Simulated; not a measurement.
BaHfO3:
```cif
data_BaHfO3
_chemical_formula_sum 'Ba1 Hf1 O3'
_space_group_name_H-M_alt 'Pm-3m'
_space_group_IT_number 221
_space_group_name_Hall '-P 4 2 3'
_cell_length_a 4.17711
_cell_length_b 4.17711
_cell_length_c 4.17711
_cell_angle_alpha 90.000
_cell_angle_beta 90.000
_cell_angle_gamma 90.000
loop_
_atom_site_label
_atom_site_type_symbol
_atom_site_symmetry_multiplicity
_atom_site_Wyckoff_symbol
_atom_site_fract_x
_atom_site_fract_y
_atom_site_fract_z
_atom_site_occupancy
Ba1 Ba 1 b 0.50000 0.50000 0.50000 1
Hf1 Hf 1 a 0.00000 0.00000 0.00000 1
O1 O 3 d 0.00000 0.00000 0.50000 1
```

Relaxed with r²SCAN.

Problem. Decompose the optical modes at the zone centre into irreducible representations, and say which are infrared and Raman allowed.

Solution. Point group m-3m: Γ_opt = 3T1u + T2u. Infrared: T1u. Raman: none.

Problem. Assign frequencies (DFPT, plane-wave PAW r²SCAN; without the LO–TO term).

Solution. T1u 110, T1u 196, T2u 219, T1u 519 cm⁻¹.

The cell was relaxed with r²SCAN under the symmetry of its start; phonons on a q-mesh show no instability. No spin polarisation was allowed. Spin–orbit coupling is left out wherever it is not named.

Potentials: the later of the program's two PAW sets.
